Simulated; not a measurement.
AgI (zinc blende, F-43m), a = 6.5765 Å, b = 6.5765 Å, c = 6.5765 Å, α = 90.00°, β = 90.00°, γ = 90.00°; the cell used has 2 atoms.

Relaxed with r²SCAN.

Task: Give the optical modes at the zone centre with their infrared and Raman activity from DFPT, the unnamed program at the r²SCAN level (PAW).

Result: Transverse frequencies, without the LO–TO term; a row sums one degenerate level.

| ω (cm⁻¹) | degeneracy | IR ((D/Å)²/amu) | Raman (Å⁴/amu) | activity | symmetry |
|---|---|---|---|---|---|
| 96 | 3 | 1.79 | 63 | IR+Raman | T2 |

Task: How high does the top mode go among those that the LO–TO term moves?

Result: 115 cm⁻¹ for q along x.

The r²SCAN relaxation kept the symmetry of its start; phonons on a q-mesh show no instability. No spin polarisation was allowed. Scalar-relativistic: spin–orbit coupling is off unless named, which matters more the heavier the elements.

Potentials: the later of the program's two PAW sets.
